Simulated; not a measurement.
Equation of state of manganese, diamond

Level of theory: DFT, RPBE, plane waves (420 eV) with PAW, scalar-relativistic. The PAW files were generated under PBE, with cores re-solved for the functional.

The cell is scaled uniformly from the relaxed one, with fractional coordinates and shape fixed. Energies are extrapolated to zero smearing, pressures are those at the given smearing. Magnetic state: spin not included. 

```tsv
V (Å³/atom)	E − E₀ (meV/atom)	P (GPa)
13.695	117.3	22.61
14.317	48.0	13.46
14.940	11.0	6.05
15.562	0.0	0.04
16.185	10.2	-4.83
16.807	37.5	-8.77
17.430	78.8	-11.96
```

Fit a third-order Birch-Murnaghan equation.

V₀ = 15.55 Å³/atom, B₀ = 136 GPa, B₀′ = 4.2.

Timing: 7 timed runs behind this (RPBE equation of state; inputs of 2 atoms) took 1.8 to 2.4 s of wall time each (median 1.9 s), on 2 threads (processor not recorded). The program was a development build.
